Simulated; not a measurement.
Gaps differ from one level of theory to the next, and quantities that depend exponentially on the gap inherit the difference many times over.

Si is included as a familiar case. T = 400 K, k_BT = 0.03447 eV. HSE06 is the comparison here, not the truth.

Levels of theory: the r²SCAN gap: r²SCAN, on the r²SCAN cell; the HSE06 gap: HSE06, on the r²SCAN cell. The D4 dispersion term is added in values of the rows CaHI (P4/nmm, tP6).

Runs started from generated or typed cells of the structure named: Si. Whether these are the forms stable at ambient conditions was not checked: SiC (P6₃mc, hP32); CaHI (P4/nmm, tP6). No claim is made that these are known or stable phases: Cd4TeSe3 (Pmm2, oP8). Spin–orbit coupling is left out unless named; in separate runs it moves the gap by CaHI (P4/nmm, tP6) −0.20 eV (r²SCAN), Cd4TeSe3 (Pmm2, oP8) −0.12 eV (r²SCAN).

Working rules: opening = HSE06 − r²SCAN; ratio = HSE06/r²SCAN; n_i ∝ exp(−E_g/2k_BT), so decades = opening/(2k_BT ln 10); edge shift = 1239.8 nm × (1/first gap − 1/last gap).

| crystal | r²SCAN gap (eV) | HSE06 gap (eV) | opening (eV) | ratio | change in n_i (decades) | edge shift (nm) |
|---|---|---|---|---|---|---|
| SiC (P6₃mc, hP32) | 2.34 | 2.87 | 0.901 | 1.23 | 5.7 | 97.8 |
| CaHI (P4/nmm, tP6) | 3.76 | 4.23 | 0.470 | 1.13 | 3.0 | 36.6 |
| Cd4TeSe3 (Pmm2, oP8) | 0.85 | 1.26 | 0.410 | 1.48 | 2.6 | 475 |
| Si (diamond type), reference | 0.77 | 1.14 | 0.370 | 1.48 | 2.3 | 523 |

Problem. A slip was made in one value of «opening (eV)» and carried on. Locate it and redo the row.

Solution. The row of SiC (P6₃mc, hP32) shows 0.901. From its own inputs, gap opening: 2.87 − 2.34 = 0.530 eV. Carried on: change in n_i: 0.530/(2 × 0.03447 × 2.3026) = 3.3 decades. The other rows agree with the rules.

With the correction: By gap opening (highest first): SiC (P6₃mc, hP32) (0.530 ± 0.099) ≈ CaHI (P4/nmm, tP6) (0.470 ± 0.099) ≈ Cd4TeSe3 (Pmm2, oP8) (0.410 ± 0.099) ≈ Si (0.370 ± 0.099). The ± follows from allowances picked for this note (r²SCAN gap 0.07 eV, HSE06 gap 0.07 eV), carried to first order and added in quadrature; ≈ joins neighbours closer than their two ± added in quadrature.

All gaps of a row belong to one cell; the dearer levels use coarser meshes. Where several phases of a formula are at hand, those over 0.1 eV/atom above the lowest were not drawn (by r²SCAN where it compared them, else by the largest value; a layered or molecular lowest phase counts only with a dispersion term); other phases could lie lower still. Crystals of Pb, Bi, Tl or Hg, those whose gap spin–orbit coupling moves by over 0.3 eV, and those of Te, I or Sb with no such test at hand were not drawn. Rows were sampled with a lean to familiar crystals, related or not, whatever their agreement with measurement; tables with many equal figures were not kept. Limits of the draw: first gap over 0.2 eV; no magnets, V to Ni, Ru, Rh, Os or Ir; no unfamiliar magnets, and cubic perovskites only if shown or known to be stable. As a rule kept out of such tables: 4f compounds, open-shell compounds run without a Hubbard term, cells found unstable in the tests at hand, cells close to a higher symmetry, and runs set to a pressure or over 12 % in volume from the crystal's fullest run.
